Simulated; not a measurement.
# Nb2Si2SO12 — quadrupolar parameters

The cell is a Materials Project structure (computed, not necessarily an observed phase).

```yaml
crystal:
  lattice:
    - [7.74157, -4.46133, 0.00000]
    - [7.74157, 4.46133, 0.00000]
    - [-5.24708, 0.00000, 7.65913]
  atoms:
    - { symbol: Nb, position: [0.13648, 0.63924, 0.92645] }
    - { symbol: Nb, position: [0.63924, 0.13648, 0.42645] }
    - { symbol: Nb, position: [0.83684, 0.36983, 0.07324] }
    - { symbol: Nb, position: [0.36983, 0.83684, 0.57324] }
    - { symbol: Si, position: [0.53120, 0.46043, 0.24838] }
    - { symbol: Si, position: [0.96720, 0.74900, 0.25003] }
    - { symbol: Si, position: [0.74900, 0.96720, 0.75003] }
    - { symbol: Si, position: [0.46043, 0.53120, 0.74838] }
    - { symbol: S, position: [0.24644, 0.03662, 0.24922] }
    - { symbol: S, position: [0.03662, 0.24644, 0.74922] }
    - { symbol: O, position: [0.35540, 0.50198, 0.07985] }
    - { symbol: O, position: [0.22720, 0.87435, 0.09147] }
    - { symbol: O, position: [0.00084, 0.72238, 0.07922] }
    - { symbol: O, position: [0.72238, 0.00084, 0.57922] }
    - { symbol: O, position: [0.87435, 0.22720, 0.59147] }
    - { symbol: O, position: [0.50198, 0.35540, 0.57985] }
    - { symbol: O, position: [0.64247, 0.50288, 0.92129] }
    - { symbol: O, position: [0.78428, 0.14426, 0.92112] }
    - { symbol: O, position: [0.01323, 0.27143, 0.90598] }
    - { symbol: O, position: [0.27143, 0.01323, 0.40598] }
    - { symbol: O, position: [0.14426, 0.78428, 0.42112] }
    - { symbol: O, position: [0.50288, 0.64247, 0.42129] }
    - { symbol: O, position: [0.28361, 0.57009, 0.78713] }
    - { symbol: O, position: [0.92815, 0.78683, 0.78586] }
    - { symbol: O, position: [0.06072, 0.41254, 0.77112] }
    - { symbol: O, position: [0.41254, 0.06072, 0.27112] }
    - { symbol: O, position: [0.78683, 0.92815, 0.28586] }
    - { symbol: O, position: [0.57009, 0.28361, 0.28713] }
    - { symbol: O, position: [0.71487, 0.43243, 0.22303] }
    - { symbol: O, position: [0.08912, 0.20306, 0.22248] }
    - { symbol: O, position: [0.94033, 0.56429, 0.21414] }
    - { symbol: O, position: [0.56429, 0.94033, 0.71414] }
    - { symbol: O, position: [0.20306, 0.08912, 0.72248] }
    - { symbol: O, position: [0.43243, 0.71487, 0.72303] }
```

Sites (sets of like atoms) are named by element and the number of their first atom in this list.

All values are calculated (DFT, PBE, plane waves and PAW, scalar-relativistic, 420 eV cutoff, Γ-centred 3×3×3 k-points, Fermi–Dirac smearing 0.02 eV), not measured.

Conventions: |V_zz| ≥ |V_yy| ≥ |V_xx|, η = (V_xx − V_yy)/V_zz, C_Q = eQV_zz/h. Directions are in the Cartesian axes of the cell vectors above, for the atom listed; none is given where the gradient is under 0.02 or η is above 0.95.

```
site  first atom                                 first shell  V_zz (10²¹ V/m²)     η  direction of V_zz (x, y, z)
 Nb1           1                          6 O at 1.94–2.18 Å              21.4  0.07               0.74 0.30 0.61
 Nb3           3                          6 O at 1.88–2.31 Å            -15.99  0.28               0.77 0.31 0.55
 Si5           5                          4 O at 1.62–1.65 Å             -1.98  0.14              0.44 0.70 -0.56
 Si6           6                          4 O at 1.63–1.64 Å              1.05  0.31             -0.32 -0.64 0.70
   S           9                          4 O at 1.46–1.51 Å             -1.82  0.74             -0.38 -0.64 0.66
 O11          11  1 Si at 1.62 Å, 1 Nb at 1.98 Å, angle 160°              6.16  0.55              0.01 -0.69 0.72
 O12          12   1 S at 1.48 Å, 1 Nb at 2.18 Å, angle 153°             15.04  0.06               0.45 0.42 0.79
 O13          13  1 Si at 1.64 Å, 1 Nb at 1.94 Å, angle 157°              5.55  0.62              -0.65 0.29 0.70
 O17          17  1 Si at 1.65 Å, 1 Nb at 1.90 Å, angle 155°              6.13  0.30              0.07 -0.68 0.73
 O18          18  1 Si at 1.64 Å, 1 Nb at 1.95 Å, angle 162°              5.78  0.08               0.60 0.32 0.73
 O19          19          1 S at 1.46 Å; also 1 Nb at 2.31 Å             14.40  0.04              -0.57 0.19 0.80
 O23          23  1 Si at 1.62 Å, 1 Nb at 1.96 Å, angle 158°              5.79  0.57             0.74 -0.58 -0.34
 O24          24  1 Si at 1.64 Å, 1 Nb at 1.94 Å, angle 156°              5.50  0.62              0.10 0.94 -0.32
 O25          25   1 S at 1.51 Å, 1 Nb at 2.05 Å, angle 151°             14.99  0.08               0.89 0.41 0.19
 O29          29  1 Si at 1.65 Å, 1 Nb at 1.88 Å, angle 149°              6.10  0.28             0.78 -0.55 -0.29
 O30          30   1 S at 1.47 Å, 1 Nb at 2.19 Å, angle 156°             14.57  0.05              0.14 0.97 -0.19
 O31          31  1 Si at 1.63 Å, 1 Nb at 1.95 Å, angle 154°              6.00  0.09               0.83 0.47 0.32
```

At O11, O13, O18 and O23 V_zz points along the line of its two bonds (within 5°) in each case. At O17, O24, O29 and O31 V_zz runs parallel to the line that joins its two neighbours (within 9°) in each case. At O12, O25 and O30 V_zz points along the shorter of its two bonds, to S (within 5°) in each case.

The largest force is 0.6 eV/Å, so the atoms aren't at the calculated equilibrium and relaxing them would move these values. Without spin–orbit coupling (the program notes it for Nb) the gradients can shift by some per cent, and by up to a factor of two, as the program warns.

Hardware: 1 thread of Arm Neoverse V1 (aarch64; 8 cores open to the job, memory cap 2.5 GiB, no GPU), a shared host with a load of 0.7 a core. Wall time 3.4 min, CPU time 3.4 min, peak memory 1.2 GiB.
